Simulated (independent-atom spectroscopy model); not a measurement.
NiO: microprobe k-ratios

Material: NiO, density 6.67 g/cm³ (nominal value). k-ratios are calculated against notional pure-element standards by Monte Carlo with 8000 tracks; absorption is included, secondary fluorescence is not, and H to Be give no line. Absorption of lines under 1 keV comes from tables that are poor there, so their k-ratios are uncertain by tens of per cent; lines near an edge of the matrix are ill-defined too.

Input settings:

```yaml
task: "epma"
elements: ["Ni", "O"]
counts: [1, 1]
density: 6.67   # g/cm^3
beam_energy: 25.0   # keV
take_off_angle: 40   # deg
```

Beam 25 keV at normal incidence, take-off angle 40°.

| line | mass share (%) | k-ratio | k / mass fraction | escaping fraction | mean depth (nm) |
| --- | --- | --- | --- | --- | --- |
| Ni Kα | 78.6 | 0.758 | 0.96 | 0.97 | 510 |
| O Kα | 21.4 | 0.103 | 0.48 | 0.17 | 660 |

Run: 0.97 s of CPU time on 1 thread of Intel(R) Xeon(R) Processor @ 2.60GHz (shared host), peak memory 0.87 GiB. The time includes the standards where they had not yet been cached.
